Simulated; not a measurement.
Phonons of a relaxed structure of Ta by density-functional perturbation theory (low response-accuracy setting, no LO–TO term) at Γ and zone-boundary points with q components 0 or ½ of the primitive reciprocal vectors. All values below come from r2SCAN (plane waves to 500 eV, PAW, scalar-relativistic). Γ-centred k-mesh 20×20×20, Fermi–Dirac smearing 0.05 eV. The values are rounded to 5 cm⁻¹; in metals and narrow-gap cells they move by 10 % and more with mesh and smearing.

```
CELL_PARAMETERS angstrom
     -1.65255     1.65255     1.65255
      1.65255    -1.65255     1.65255
      1.65255     1.65255    -1.65255
ATOMIC_POSITIONS crystal
  Ta 0.00000 0.00000 0.00000
```

Space group Im-3m (No. 229), bcc (W type).

```json
[
 {"q": "Γ", "wavenumbers (cm⁻¹; i marks imaginary)": "0 (×3)"},
 {"q": "N (½, 0, 0)", "wavenumbers (cm⁻¹; i marks imaginary)": "95, 135, 150"},
 {"q": "H (½, ½, ½)", "wavenumbers (cm⁻¹; i marks imaginary)": "170 (×3)"}
]
```

No instability shows at these points (nothing beyond 15i cm⁻¹, the threshold used here). Other wavevectors were not sampled, so this does not prove stability.

No spin polarisation in the result.
